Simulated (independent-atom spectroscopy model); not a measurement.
**Neutron scattering length density of BaSiPt**

Material: BaSiPt, density 7.992 g/cm³ (from a DFT-relaxed cell). Computed from tabulated neutron scattering lengths and cross sections; absorption goes as the wavelength, and magnetic scattering is left out.

Wavelength 1.798 Å.

- Scattering length density: 2.51 × 10⁻⁶ Å⁻²
- Critical q: 0.0112 Å⁻¹
- Absorption coefficient: 0.154 cm⁻¹
- Incoherent coefficient: 0.00379 cm⁻¹
- N × coherent cross section (no crystal structure): 0.227 cm⁻¹
- 1/e length, absorption and incoherent: 63.2 mm
- X-ray scattering length density at Cu Kα (rₑNΣf₁, Henke): 53.8 × 10⁻⁶ Å⁻²
